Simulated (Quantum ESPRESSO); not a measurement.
## Band energies of Cs2Se

```xyz
3
Lattice="2.9305 1.6919 4.7753 -2.9305 1.6919 4.7753 0.0000 -3.3838 4.7753" Properties=species:S:1:pos:R:3 pbc="T T T"
Se     0.0000     0.0000     0.0000
Cs     0.0000     0.0000    10.7398
Cs     0.0000     0.0000     3.5860
```

norm-conserving PBE (stringent potentials; Quantum ESPRESSO, 104 Ry, no spin-orbit coupling); path ΓLB1,BZΓX,QFP1Z,LP; energies in eV from the valence-band maximum.

```
k (1/Å)  point  band 17  band 18  band 19  band 20  band 21  band 22  band 23  band 24
-------  -----  -------  -------  -------  -------  -------  -------  -------  -------
0.00         Γ    -7.90    -7.90    -0.62    -0.62    -0.62     1.91     3.38     3.38
0.22              -7.94    -7.86    -0.62    -0.54    -0.54     2.41     3.57     3.58
0.44              -8.06    -7.85    -0.48    -0.38    -0.38     3.25     4.05     4.07
0.66         L    -8.19    -7.89    -0.36    -0.29    -0.28     3.46     4.39     4.41
0.76              -8.07    -7.90    -0.35    -0.29    -0.27     3.32     4.46     4.54
0.98              -7.84    -7.84    -0.36    -0.34    -0.13     2.94     4.33     4.46
1.19        B1    -7.75    -7.75    -0.37    -0.36    -0.03     2.86     4.20     4.21
1.19         B    -7.75    -7.75    -0.37    -0.36    -0.03     2.86     4.20     4.21
1.46              -7.89    -7.87    -0.35    -0.33    -0.17     3.01     4.41     4.57
1.73         Z    -8.20    -7.89    -0.35    -0.29    -0.29     3.46     4.40     4.40
2.06              -8.00    -7.85    -0.56    -0.46    -0.46     2.88     3.79     3.79
2.28              -7.91    -7.88    -0.62    -0.60    -0.60     2.05     3.43     3.43
2.39         Γ    -7.90    -7.90    -0.62    -0.62    -0.62     1.91     3.38     3.38
2.59              -7.89    -7.88    -0.64    -0.57    -0.52     2.34     3.51     3.57
2.79              -7.92    -7.83    -0.56    -0.44    -0.33     3.11     3.69     4.03
3.09              -7.98    -7.75    -0.41    -0.23    -0.17     2.85     4.17     4.90
3.19         X    -7.90    -7.73    -0.55    -0.13    -0.09     2.78     4.09     4.65
3.19         Q    -7.90    -7.73    -0.55    -0.13    -0.09     2.78     4.09     4.65
3.46         F    -7.79    -7.71    -0.80     0.00     0.00     2.64     3.94     4.25
3.73        P1    -7.90    -7.73    -0.55    -0.13    -0.09     2.78     4.09     4.66
3.82              -7.94    -7.76    -0.48    -0.19    -0.14     2.85     4.20     4.77
4.01              -7.99    -7.90    -0.36    -0.28    -0.24     3.16     4.54     4.54
4.19         Z    -8.20    -7.89    -0.35    -0.29    -0.29     3.46     4.40     4.40
4.19         L    -8.19    -7.89    -0.36    -0.29    -0.28     3.46     4.39     4.41
4.38              -7.98    -7.90    -0.36    -0.28    -0.24     3.15     4.53     4.53
4.66         P    -7.90    -7.73    -0.55    -0.13    -0.09     2.78     4.09     4.66
```

The PBE gap is indirect, 1.91 eV, from F to Γ; the smallest direct gap is 2.53 eV.

Spin-orbit splittings are left out.

Geometry relaxed with PBEsol.

The structure is a Materials Project entry; no match was found in the copy of COD used, and its stability was not checked.
